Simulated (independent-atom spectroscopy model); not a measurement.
# Microprobe k-ratios of RbCr₅S₈

Material: RbCr₅S₈, density 3.88 g/cm³ (from a cell in the Crystallography Open Database). k-ratios are calculated against notional pure-element standards by Monte Carlo with 8000 tracks; absorption is included, secondary fluorescence is not, and H to Be give no line.

Input settings:

```yaml
task: "epma"
elements: ["Rb", "Cr", "S"]
counts: [1, 5, 8]
density: 3.88   # g/cm^3
beam_energy: 20.0   # keV
take_off_angle: 52.5   # deg
```

Beam 20 keV at normal incidence, take-off angle 52.5°.

```
 line  mass share (%)  k-ratio  k / mass fraction  escaping fraction  mean depth (nm)
Rb Lα            14.2    0.114               0.80               0.66              750
Cr Kα            43.2    0.403               0.93               0.94              640
 S Kα            42.6    0.372               0.87               0.74              730
```

Run: 0.65 s of CPU time on 1 thread of Intel(R) Xeon(R) Processor @ 2.60GHz (shared host), peak memory 0.87 GiB. The time includes the standards where they had not yet been cached.
